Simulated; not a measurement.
Simulated powder pattern, Ag Kα, λ = 0.560885 Å (kinematic, ideal powder, no thermal factors, no anomalous dispersion; the 30 strongest lines at most, above 1 %, up to 2θ = 30°):

| 2θ (°) | d (Å) | I/Imax (%) |
|---|---|---|
| 5.19 | 6.193 | 18 |
| 8.84 | 3.639 | 100 |
| 9.67 | 3.326 | 64 |
| 10.39 | 3.096 | 57 |
| 10.81 | 2.978 | 89 |
| 11.97 | 2.689 | 40 |
| 12.78 | 2.520 | 40 |
| 13.18 | 2.443 | 19 |
| 13.78 | 2.338 | 9.2 |
| 14.47 | 2.228 | 8.7 |
| 15.62 | 2.064 | 7.5 |
| 16.81 | 1.918 | 28 |
| 17.73 | 1.819 | 12 |
| 17.84 | 1.808 | 37 |
| 18.74 | 1.722 | 19 |
| 18.93 | 1.706 | 35 |
| 18.95 | 1.704 | 18 |
| 19.11 | 1.689 | 35 |
| 19.96 | 1.618 | 7.3 |
| 20.49 | 1.577 | 7.2 |
| 20.70 | 1.561 | 7.5 |
| 21.64 | 1.494 | 31 |
| 22.16 | 1.459 | 14 |
| 22.37 | 1.445 | 14 |
| 22.70 | 1.425 | 21 |
| 23.24 | 1.392 | 13 |
| 23.74 | 1.363 | 7.7 |
| 27.54 | 1.178 | 7.9 |
| 28.57 | 1.136 | 7.4 |
| 28.74 | 1.130 | 13 |

The pattern belongs to a structure relaxed with the unnamed program at the PBEsol level (PAW).

Task: Pick the material that matches.
(A) LaLuO3, cubic perovskite
(B) Sc4N3O, Pm-3m (Sc on 3c, Sc on 1a, O on 1b, N on 3d)
(C) LiTaO3, P4mm (Ta on 1b, Li on 1a, O on 1b, O on 2c)
(D) Nb2O5, C2/c (Nb on 8f, O on 8f, O on 4e, O on 8f)

Result: D, Nb2O5, C2/c (Nb on 8f, O on 8f, O on 4e, O on 8f)

Task: Give the lattice parameters.

Result: a = 12.786 Å, b = 4.887 Å, c = 5.553 Å, β = 104.4°.

The first step of the workflow began from a Materials Project structure, measured or hypothetical; the Crystallography Open Database files this formula in space group No. 15, but the cells were not matched. Its standing as an ambient phase is unchecked. Symmetry was held in the PBEsol relaxation; whether a distortion lowers the energy is not shown. The run is not spin-polarised.

Potentials: the earlier of the program's two PAW sets. The files were generated under PBE; for other functionals the program regenerates the frozen cores, and for LDA and PBEsol the local potential too.
